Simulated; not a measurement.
A starting guess for C:

```xyz
6
Lattice="4.4600 0.0000 0.0000 -2.2300 3.8625 0.0000 0.0000 0.0000 2.5300" Properties=species:S:1:pos:R:3 pbc="T T T"
C      0.0000     3.4577     0.6325
C     -0.7644     2.1336     0.6325
C      0.7644     2.1336     0.6325
C      2.2300     0.4048     1.8975
C      2.9944     1.7288     1.8975
C      1.4656     1.7288     1.8975
```

### Question
What pressure and largest force component does plane-wave PAW PBEsol find here?

### Answer
-4.6 GPa and 0.19 eV/Å.

### Question
Cell and atoms are relaxed under the start's symmetry. What changes?

### Answer
The volume shrinks by 1.5 % and the energy changes by -2 meV/atom; space group P6_3/mmc. Structure at the end of this first relaxation, on a coarse k-mesh:
```xyz
6
Lattice="4.4357 0.0000 0.0000 -2.2179 3.8414 0.0000 0.0000 0.0000 2.5197" Properties=species:S:1:pos:R:3 pbc="T T T"
C      0.0000     3.4417     0.6299
C     -0.7628     2.1206     0.6299
C      0.7628     2.1206     0.6299
C      2.2179     0.3997     1.8897
C      2.9806     1.7209     1.8897
C      1.4551     1.7209     1.8897
```

The start of the workflow was typed in or built on a structure type. It is a hypothetical carbon network, neither graphite nor hexagonal diamond: each atom has four neighbours, two of them in a three-membered ring. Symmetry was held in the PBEsol relaxation; whether a distortion lowers the energy is not shown.

Potentials: the later of the program's two PAW sets.
